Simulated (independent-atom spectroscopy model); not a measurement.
**X-ray reflectivity of Nb₂O₅ / MgO**

Model calculation of the specular X-ray reflectivity by Parratt recursion with Névot-Croce roughness and Henke factors; no beam divergence or background; θ is the grazing angle of incidence, not 2θ. Photon energy 10000 eV; layers from the top.

```tsv
layer	density (g/cm³)	thickness (nm)	roughness of its top (nm)
Nb₂O₅	4.38	6.34	0.78
MgO	3.58	substrate	0.69
```

```csv
θ (°),log₁₀ R
0.1,-0.01
0.15,-0.02
0.2,-0.04
0.25,-0.79
0.3,-1.27
0.35,-1.64
0.4,-1.97
0.45,-2.29
0.5,-2.61
0.55,-2.90
0.6,-3.16
0.65,-3.36
0.7,-3.50
0.75,-3.63
0.8,-3.75
0.85,-3.89
0.9,-4.06
0.95,-4.25
1,-4.47
1.05,-4.71
1.1,-4.95
1.15,-5.16
1.2,-5.32
1.25,-5.44
1.3,-5.53
1.35,-5.64
1.4,-5.78
1.45,-5.95
1.5,-6.15
1.55,-6.39
1.6,-6.66
1.65,-6.95
1.7,-7.20
1.75,-7.38
1.8,-7.49
1.85,-7.58
1.9,-7.69
1.95,-7.83
2,-8.02
2.05,-8.25
```

The reflectivity stays below one half from 0.25° on. Away from its ends the grid shows no minima deeper than 0.02 in log₁₀ R, and log₁₀ R is -8.3 at 2.05°.
